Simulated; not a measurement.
V2O3:
```yaml
crystal:
  lattice:
    - [2.38731, 1.37831, 4.74342]
    - [-2.38731, 1.37831, 4.74342]
    - [0.00000, -2.75663, 4.74342]
  atoms:
    - { symbol: V, position: [0.16027, 0.16027, 0.16027] }
    - { symbol: V, position: [0.83973, 0.83973, 0.83973] }
    - { symbol: V, position: [0.33973, 0.33973, 0.33973] }
    - { symbol: V, position: [0.66027, 0.66027, 0.66027] }
    - { symbol: O, position: [0.57567, 0.25000, 0.92433] }
    - { symbol: O, position: [0.42433, 0.75000, 0.07567] }
    - { symbol: O, position: [0.75000, 0.07567, 0.42433] }
    - { symbol: O, position: [0.25000, 0.92433, 0.57567] }
    - { symbol: O, position: [0.07567, 0.42433, 0.75000] }
    - { symbol: O, position: [0.92433, 0.57567, 0.25000] }
```

Relaxed with PBEsol. The run started spin-polarised and ended ferromagnetic.

Question: Map the spin density (μB/Å³) on the plane through (0.160, 0.160, 0.160) spanned by u = [1, -1, 0] and v = [1, 1, 1] in lattice vectors, from PBEsol (plane waves, PAW).

Answer: x is the fraction of u, y of v (the angle between them is 90°; rows are the nearest grid lines); atoms in the plane: V at (0.00, 0.00), V at (0.00, 0.68), V at (0.00, 0.18), V at (0.00, 0.50), O at (0.66, 0.76), O at (0.34, 0.92), O at (0.34, 0.26), O at (0.66, 0.42), O at (0.33, 0.59), O at (0.67, 0.09).
```
|9852100000000000000012589|
|0000000000000000000000100|
|0000000000000000000000000|
|0000000000000000000000000|
|0000000000000000000000000|
|0000000000000000000000000|
|0000000000000000000000000|
|5543100000000000000000245|
|2210000000000000000012332|
|0000000000000000000000000|
|0000000000000000000000000|
|4310000000000000000013444|
|3443100000000000000000133|
|0000000000000000000000000|
|0000000000000000000000000|
|0000000000000000000000000|
|0000000000000000000000000|
|0000000000000000000000000|
|0000000000000000000001100|
|9853100000000000000002489|
|0000000000000000000000000|
|0000000000000000000000000|
|0000000000000000000000000|
|9852100000000000000012589|
```
Scale: ten equal steps from -0.040 (start of '0') to 1.38 (end of '9'), in the order '0123456789'; x runs from 0.000 to 1.00, y from 0.000 (bottom) to 1.00 (top).

The density is the valence pseudo-density with augmentation charge, so density and ELF within about 1 Å of a nucleus are not all-electron values.

Space group R-3c (corundum). The cell was relaxed with PBEsol under the symmetry of its start. Spin order of the final state: ferromagnetic, chosen from 5 collinear starts compared on coarse meshes (ties went to the first, and starts can fall back to one state), not a proven ground state. No Hubbard U is applied.

Potentials: the later of the program's two PAW sets.
